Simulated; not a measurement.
LaBi: computed property card

LaBi:
```
CELL_PARAMETERS angstrom
      0.00000     3.33026     3.33026
      3.33026     0.00000     3.33026
      3.33026     3.33026     0.00000
ATOMIC_POSITIONS crystal
  La 0.00000 0.00000 0.00000
  Bi 0.50000 0.50000 0.50000
```

Space group Fm-3m (No. 225), rock salt; conventional cell a = b = c = 6.661 Å, α = β = γ = 90.00°.

Method: the unnamed program at the PBE level (PAW). The cell and atoms are relaxed at this level. Other levels are named where they apply.

**Cell and energy**

```json
{
  "volume_per_atom": "36.93 Å³",
  "density": "7.82 g/cm³",
  "Formation energy from the elements (no fitted shifts)": "-1.06 eV/atom"
}
```

**Electronic structure**

```json
{
 "electronic_character": "metallic (no gap)",
 "Density of states at the Fermi level": "0.10 states/eV per atom (mean over ±0.08 eV)"
}
```

**Mechanics**

```json
{
  "Bulk modulus (Birch–Murnaghan fit)": "47.2 GPa",
  "Pressure derivative B′": "4.3"
}
```

The workflow started from an entry of the Crystallography Open Database (COD). Whether it is the stable phase at ambient conditions was not checked. The PBE relaxation kept the symmetry of its start; whether a distortion lowers the energy is not shown. The references are the lowest solids computed at this level, not always the standard phases. Spin–orbit coupling is left out wherever it is not named.

Potentials: the later of the program's two PAW sets.
